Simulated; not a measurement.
Space group I4/mcm (No. 140); a = 8.1247 Å, b = 8.1247 Å, c = 2.7402 Å, α = 90.00°, β = 90.00°, γ = 90.00°

| atom | site | symmetry | x | y | z |
|---|---|---|---|---|---|
| Al | 8h | m.2m | 0.3525 | 0.1475 | 0.0000 |

### Question
How many optical modes are there at Γ, of which symmetry, and which show in IR and Raman spectra?

### Answer
Point group 4/mmm, 4 atoms in the primitive cell, 12 modes. Γ = A1g + A2g + B1g + B2g + Eg + A2u + B1u + 2Eu. Acoustic: A2u + Eu. IR active: Eu. Raman active: A1g + B1g + B2g + Eg. Silent: A2g + B1u. (Labels as in phonopy's character tables, standard setting.)…

Relaxed structure: PBEsol, not spin-polarised, no dispersion term. These elements were put into this structure type; it need not be a real phase. Analysis: spglib and pymatgen, 0.01 Å.
